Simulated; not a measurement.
Given:

Fe$_{2}$O$_{3}$:
```
Fe2O3
1.0
    2.54841     1.47132     4.59249
   -2.54841     1.47132     4.59249
    0.00000    -2.94265     4.59249
Fe O
4 6
Direct
  0.35511   0.35511   0.35511
  0.14489   0.14489   0.14489
  0.64489   0.64489   0.64489
  0.85511   0.85511   0.85511
  0.55536   0.94464   0.25000
  0.25000   0.55536   0.94464
  0.94464   0.25000   0.55536
  0.44464   0.05536   0.75000
  0.75000   0.44464   0.05536
  0.05536   0.75000   0.44464
```
The run is spin-polarised.

This is the r²SCAN-relaxed structure.

### Question
All from plane-wave PAW r²SCAN, unless another level is named. Estimate the Bader charges.

### Answer
Fe +1.88, O -1.26 e.

Space group R-3c (corundum). Symmetry was held in the r²SCAN relaxation. The final state is ferromagnetic, chosen from 2 collinear starts compared on coarse meshes (ties went to the first, and starts can fall back to one state), not a proven ground state. Textbook magnetic order: antiferromagnetic. The program gave a warning on the electronic state, which may not be the lowest. No Hubbard U is applied.

Potentials: the later of the program's two PAW sets.
